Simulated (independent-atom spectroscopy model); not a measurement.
Calculated thin-foil intensities (RBEB ionisation, xraylib yields and rates) for an ideal detector. Only a fixed set of main lines is modelled (Kα, Kβ; from Sc Lℓ, Lη, Lα, Lβ1-4,6,15, Lγ1-3; from Gd Mα and Mβ, which are rough), and Siegbahn partners within 80 eV are merged at their weighted mean. Lines under 0.5 % are left out. Conditions: 300 keV beam, spectrum up to 40 keV.

Question: Which composition gives this spectrum?

```
energy (keV)  relative intensity
       0.811                 4.2
       0.831                 1.0
       0.929                68.2
       0.949                17.5
       1.022                 3.5
       1.291                45.8
       1.328                17.4
       3.188                 3.8
       3.437                 1.3
       3.604               100.0
       3.844                43.8
       3.915                16.8
       3.980                0.78
       4.101                12.6
       4.349                 5.6
       4.600                 3.4
       5.743                 3.0
       6.491                69.8
       6.534                0.83
       7.204                 5.9
       7.248                30.9
       7.370                 8.3
       7.374                0.69
       7.636                11.8
       8.041                69.0
       8.426                 5.4
       8.737                 3.5
       8.905                 9.2
      26.111                10.0
      26.359                18.7
      29.710                 5.3
      30.393                 1.0
```

In this model the signal per atom, relative to the largest, is 0.920 for the peak at 8.041, 0.931 for the peak at 6.491, 1.00 for the peak at 3.604.

A. DyCuSb₂
B. Dy₃Cu₃Sb₄
C. Dy₂CuSb₈
D. Dy₂Cu₃Sb₄

Answer: B. Assignments: 0.811 Cu Lℓ, 0.831 Cu Lη, 0.929 Cu Lα1,2, 0.949 Cu Lβ1, 1.022 Cu Lβ3,4, 1.291 Dy Mα1,2, 1.328 Dy Mβ, 3.188 Sb Lℓ, 3.437 Sb Lη, 3.604 Sb Lα1,2, 3.844 Sb Lβ1, 3.915 Sb Lβ3,4, 3.980 Sb Lβ6, 4.101 Sb Lβ2,15, 4.349 Sb Lγ1, 4.600 Sb Lγ2,3, 5.743 Dy Lℓ, 6.491 Dy Lα1,2, 6.534 Dy Lη, 7.204 Dy Lβ4, 7.248 Dy Lβ1, 7.370 Dy Lβ3, 7.374 Dy Lβ6, 7.636 Dy Lβ2,15, 8.041 Cu Kα1,2, 8.426 Dy Lγ1, 8.737 Dy Lγ2,3, 8.905 Cu Kβ1,3, 26.111 Sb Kα2, 26.359 Sb Kα1, 29.710 Sb Kβ1,3, 30.393 Sb Kβ2. Intensity over signal per atom gives Cu 69.0/0.920 ≈ 75, Dy 69.8/0.931 ≈ 75, Sb 100.0/1.00 ≈ 100, in the ratio 3 : 3 : 4.
